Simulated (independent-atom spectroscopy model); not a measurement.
## Electron backscattering and penetration of AlN

Material: AlN, density 3.26 g/cm³ (nominal value). Monte Carlo simulation with 6000 electron tracks, free-atom Dirac elastic cross sections and the Joy-Luo stopping power; no straggling, secondaries or channelling.

Beam tilt 70° from the normal.

| beam (keV) | backscatter coefficient | mean exit energy / beam energy | depth holding 99 % of tracks (nm) | median deposition depth (nm) | radius holding 90 % of exits (nm) |
| --- | --- | --- | --- | --- | --- |
| 3 | 0.44 | 0.72 | 92 | 20 | 71 |
| 7 | 0.44 | 0.74 | 370 | 89 | 290 |
| 15 | 0.44 | 0.74 | 1400 | 340 | 1100 |

Run: 0.60 s of CPU time on 1 thread of Intel(R) Xeon(R) Processor @ 2.60GHz (shared host), peak memory 0.87 GiB.
